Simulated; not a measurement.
**How far is this Nb2O5 from the hull?**

Computed with an electronic-structure code, DFT PBE, scalar-relativistic, plane waves, PAW. All cells share a 420 eV cutoff and Γ-centred k meshes spaced at most about 0.3 Å⁻¹ (2π included). No spin polarisation.

Formation energies are uncorrected and refer to the elements' standard structures at the same level (O₂ as a molecule).

All energies are static (0 K, no zero-point motion).

The competitors are the elements and 8 reference phases of this chemical system (from databases or known types: Nb12O29, Nb2O3, Nb2O5, Nb2O7, Nb4O5, NbO, NbO2, NbO3), relaxed at the same level; other known phases may be missing.

The candidate was reached from: 5-connected net, bridging atoms on its edges, bridges bent.

```cif
data_structure
_symmetry_space_group_name_H-M 'P 1'
_symmetry_Int_Tables_number 1
_cell_length_a 6.5775
_cell_length_b 6.5775
_cell_length_c 3.9933
_cell_angle_alpha 90.000
_cell_angle_beta 90.000
_cell_angle_gamma 120.000
_cell_volume 149.62
loop_
_atom_site_label
_atom_site_type_symbol
_atom_site_fract_x
_atom_site_fract_y
_atom_site_fract_z
_atom_site_occupancy
Nb1 Nb 0.33333 0.66667 0.44807 1
Nb2 Nb 0.66667 0.33333 0.55193 1
O1 O 0.33333 0.66667 0.99564 1
O2 O 0.00000 0.50000 0.50000 1
O3 O 0.50000 0.50000 0.50000 1
O4 O 0.50000 0.00000 0.50000 1
O5 O 0.66667 0.33333 0.00436 1
```

Question: Where does it stand against these competitors?

Answer: Not the lowest form: another structure of the same formula lies lower. Its formation energy is -2.601 eV/atom. The lowest competing phase at this composition is this:

```json
{"phase": "Nb2O5", "space group": "C2/m (No. 12)", "source": "Materials Project", "share of atoms": "1.0000", "ΔE_f (eV/atom)": "-2.661"}
```

The candidate lies 60 meV/atom above this phase. The candidate matches no cell in the subsets of the Crystallography Open Database and the Materials Project at hand. It is metastable at best. Shaken at random and relaxed again it fell by 12 meV/atom, so it probably isn't a firm minimum.
